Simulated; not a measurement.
A plane-wave DFT run (scalar-relativistic PAW potentials unless the input names others): input and command.

```yaml
crystal:
  lattice:
    - [-3.8320223425, 0.0, 0.0]
    - [0.0, -3.7875360255, 0.0]
    - [0.0, 0.0, 10.1186026008]
  atoms:
    - { symbol: Zr, position: [0.0, 0.0, 0.145089531] }
    - { symbol: Zr, position: [0.0, 0.5, 0.645089531] }
    - { symbol: Zr, position: [0.5, 0.0, 0.8543763894] }
    - { symbol: Zr, position: [0.5, 0.5, 0.3543763894] }
    - { symbol: Al, position: [0.0, 0.0, 0.4216008512] }
    - { symbol: Al, position: [0.0, 0.5, 0.9216008512] }
    - { symbol: Si, position: [0.5, 0.0, 0.5789322284] }
    - { symbol: Si, position: [0.5, 0.5, 0.0789322284] }
basis:
  ecutwfc: 420
kpoints:
  mp_grid: { grid: [0, 12, 5] }
hamiltonian:
  xc: pbesol
scf:
  occupations: { method: gaussian, width: 0.15 }
  max_iter: 100
output:
  forces: true
  eigenvalues: true
  stress: true
```

```bash
dft run input.yaml --threads 2 --pin off --max-ram 5120MiB --backend cpu --events-out ev --progress --plain --runs-dir out
```

Task: What will the program do with this input?

Result: The program refuses it, because of a mesh with a zero (kpoints.mp_grid.grid: [12, 12, 5] → [0, 12, 5]). With the sound run's settings it is accepted.

Abridged log:
```
Error: invalid value for `kpoints.mp_grid.grid`: each dimension must be in 1..=255
```